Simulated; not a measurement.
With plane-wave PAW PBE, Cu₂SiSe₃ in the monoclinic phase (Cc; Pearson symbol mS24) relaxes to a = 6.744 Å, b = 11.833 Å, c = 6.768 Å, β = 108.6°. Si has 4 nearest neighbours from 2.29 Å (tetrahedral); Cu on 4a has 4 nearest neighbours from 2.41 Å (tetrahedral); Cu on 4a has 4 nearest neighbours from 2.41 Å (tetrahedral); Se on 4a has 4 nearest neighbours from 2.29 Å (tetrahedral). Against the elements it lies at -282 meV/atom, with no fitted shifts.

It is gapped at this level: 0.20 eV (smallest direct gap 0.21 eV).

The first step of the workflow began from a Materials Project structure, measured or hypothetical; the Crystallography Open Database copy checked does not list it. With Si and Cu taken as one species the cell has the higher symmetry F-43m, so it may be an ordered model of a mixed-site phase. Whether it is the stable phase at ambient conditions was not checked. Symmetry was held in the PBE relaxation; whether a distortion lowers the energy is not shown. No spin polarisation was allowed. The references are the lowest solids computed at this level, not always the standard phases. Scalar-relativistic: spin–orbit coupling is off unless named, which matters more the heavier the elements.

Potentials: the earlier of the program's two PAW sets.
